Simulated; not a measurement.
AgI in space group P6_3mc (No. 186; Ag on 2a, Ag on 2b, I on 2a, I on 2b), the unnamed program at the r²SCAN+D4 level (PAW), all energies at zero smearing, with the estimated change up to a 700 eV cutoff added, with one set of potentials and settings (totals compare only within such a set). Cell of 8 atoms (4 Ag, 4 I): -60532.022 eV.

```csv
element,reference phase,E (eV/atom)
Ag,"R-3m, 3 atoms in the cell",-7604.2000
I,"Cmce, 4 atoms in the cell",-7528.2345
```

Formation energy per atom, worked out: (-60532.022 − 4×(-7604.2000) − 4×(-7528.2345))/8 = -0.286 eV/atom (-28 kJ per mol of atoms), at 0 K, without zero-point energy or fitted corrections.

The first step of the workflow began from a Materials Project structure, measured or hypothetical. Its sites differ from those of the usual phase in this space group: another stacking or structure type. Symmetry was held in the r²SCAN+D4 relaxation; its stability against distortions is not shown here. The run is not spin-polarised. The references are the lowest solids computed at this level, not always the standard phases. Scalar-relativistic: spin–orbit coupling is off unless named, which matters more the heavier the elements.

Potentials: the earlier of the program's two PAW sets.
